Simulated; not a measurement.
A starting guess for Nb$_{2}$SiN:

```
CELL_PARAMETERS angstrom
      2.94388     0.00000     0.00000
     -1.47194     2.54948     0.00000
      0.00000     0.00000    13.19601
ATOMIC_POSITIONS crystal
  Si 0.33333 0.66667 0.75000
  Si 0.66667 0.33333 0.25000
  Nb 0.33333 0.66667 0.08600
  Nb 0.66667 0.33333 0.58600
  Nb 0.66667 0.33333 0.91400
  Nb 0.33333 0.66667 0.41400
  N  0.00000 0.00000 0.00000
  N  0.00000 0.00000 0.50000
```

Spin-polarised; directions of the starting spins, atom by atom: 0 0 ↑ ↑ ↑ ↑ 0 0.

Q: What pressure and largest force component does r²SCAN in a plane-wave PAW code find here?

A: 36.0 GPa and 4.14 eV/Å.

Q: Cell and atoms are relaxed under the start's symmetry. What changes?

A: The volume grows by 10.8 % and the energy changes by -302 meV/atom; space group P6_3/mmc. Structure at the end of this first relaxation, on a coarse k-mesh:
```
CELL_PARAMETERS angstrom
      3.24501     0.00000     0.00000
     -1.62250     2.81026     0.00000
      0.00000     0.00000    12.03179
ATOMIC_POSITIONS crystal
  Si 0.33333 0.66667 0.75000
  Si 0.66667 0.33333 0.25000
  Nb 0.33333 0.66667 0.09472
  Nb 0.66667 0.33333 0.59472
  Nb 0.66667 0.33333 0.90528
  Nb 0.33333 0.66667 0.40528
  N  0.00000 0.00000 0.00000
  N  0.00000 0.00000 0.50000
```

The start of the workflow was typed in or built on a structure type; neither database checked (COD, Materials Project) lists it. Whether it is the stable phase at ambient conditions was not checked. The cell was relaxed with r²SCAN under the symmetry of its start; its stability against distortions is not shown here. The workflow began spin-polarised and lost its moments.

Potentials: the earlier of the program's two PAW sets. The files were generated under PBE; for other functionals the program regenerates the frozen cores, and for LDA and PBEsol the local potential too.
